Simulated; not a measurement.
The cell whose phonons are given is a generated cell of P: the first start was made by placing the elements on the sites of a structure type, and the end was not matched to a known phase here, so it may be hypothetical. Known forms of P include space group No. 64.

Phonons of a relaxed structure of P by density-functional perturbation theory (low response-accuracy setting, no LO–TO term) at Γ and zone-boundary points with q components 0 or ½ of the primitive reciprocal vectors. Calculation: PBEsol (plane waves to 420 eV, PAW, scalar-relativistic). Γ-centred k-mesh 16×16×16, Fermi–Dirac smearing 0.05 eV. The values are rounded to 5 cm⁻¹; in metals and narrow-gap cells they move by 10 % and more with mesh and smearing.

```xyz
2
Lattice="-1.7186 1.7186 2.4310 1.7186 -1.7186 2.4310 1.7186 1.7186 -2.4310" Properties=species:S:1:pos:R:3 pbc="T T T"
P      0.0000     0.0000     3.5792
P      0.0000     0.0000     1.2827
```

Space group I4/mmm (No. 139).

| q | wavenumbers (cm⁻¹; i marks imaginary) |
|---|---|
| Γ | 170i (×2), 0 (×3), 250 |
| N (½, 0, 0) | 230, 255, 275, 305, 325, 395 |
| X (½, ½, 0) | 180, 185, 205, 240, 250, 290 |
| M (½, ½, ½) | 170 (×2), 230 (×2), 255, 300 |

It is dynamically unstable: imaginary modes at Γ (170i cm⁻¹).

Following the mode at Γ (one member of a degenerate set): The pattern moves P by 1.00 (largest amplitude of each element, relative to the largest of all) and lowers the symmetry to C2/m (No. 12) in a cell of 2 atoms. On relaxation it does not go back: it reaches R-3m (No. 166), AFLOW prototype A_hR2_166_c (A7, as in As), 0.01 eV/atom below the parent; volume +4.6 %.

```cif
data_P6
_chemical_formula_sum 'P6'
_space_group_name_H-M_alt 'R-3m :H'
_space_group_IT_number 166
_space_group_name_Hall '-R 3 2"'
_cell_length_a 3.44123
_cell_length_b 3.44123
_cell_length_c 8.79066
_cell_angle_alpha 90.000
_cell_angle_beta 90.000
_cell_angle_gamma 120.000
loop_
_atom_site_label
_atom_site_type_symbol
_atom_site_symmetry_multiplicity
_atom_site_Wyckoff_symbol
_atom_site_fract_x
_atom_site_fract_y
_atom_site_fract_z
_atom_site_occupancy
P1 P 6 c 0.00000 0.00000 0.23373 1
```
(The calculation used a cell of 2 atoms; values per cell refer to that cell.)

No spin polarisation in the result.
